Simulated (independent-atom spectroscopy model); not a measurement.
Electron backscattering and penetration of Ce₂AlGe₆

Material: Ce₂AlGe₆, density 6.476 g/cm³ (from a DFT-relaxed cell). Monte Carlo simulation with 6000 electron tracks, free-atom Dirac elastic cross sections and the Joy-Luo stopping power; no straggling, secondaries or channelling.

Beam tilt 45° from the normal.

```csv
beam (keV),backscatter coefficient,mean exit energy / beam energy,depth holding 99 % of tracks (nm),median deposition depth (nm),radius holding 90 % of exits (nm)
3,0.44,0.73,73,19,41
15,0.45,0.76,860,240,490
30,0.47,0.77,2700,770,1600
```

Run: 1.4 s of CPU time on 1 thread of Intel(R) Xeon(R) Processor @ 2.60GHz (shared host), peak memory 0.87 GiB.
